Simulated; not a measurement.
ZrP4Si2:
```xyz
7
Lattice="3.6032 0.0000 0.0000 -1.8016 3.1204 0.0000 0.0000 0.0000 45.0000" Properties=species:S:1:pos:R:3 pbc="T T F"
P      0.0000     2.0803    17.7932
Si     1.8016     1.0401    18.7350
P      1.8016     1.0401    20.9401
Zr     0.0000     0.0000    22.5000
P      0.0000     2.0803    24.0599
Si     0.0000     2.0803    26.2650
P      1.8016     1.0401    27.2068
```
Free-standing layer in the xy plane with vacuum along z and no interaction between images.

Relaxed with r²SCAN+D4. Special points in fractions of this cell's reciprocal vectors: Γ (0.000, 0.000, 0.000); M (0.500, 0.000, 0.000); K (0.333, 0.333, 0.000).

Q: List the band energies nearest the Fermi level at these points for the unnamed program at the r²SCAN+D4 level (PAW).

A: In eV from the Fermi level; about four levels below and three above (degenerate sets whole), none deeper than 8.9 eV; points with the same levels are listed once.

```csv
k,below,above
Γ,-1.93 -1.93 -1.76 -1.76 -1.54,0.53 0.71 0.71
M,-2.07 -1.34 -0.39 -0.32,1.13 1.32 2.27
K,-3.34 -1.99 -1.80 -1.80,1.91 1.91 2.51
```

Space group P-3m1 (MA2Z4 (octahedral core, outer Z over the far inner Z)-type). The layer was typed in or built on a layer type; whether it exists free-standing was not checked. Symmetry was held in the r²SCAN+D4 relaxation; whether a distortion lowers the energy is not shown. The run is not spin-polarised. Scalar-relativistic: spin–orbit coupling is off unless named, which matters more the heavier the elements.

Potentials: the later of the program's two PAW sets.
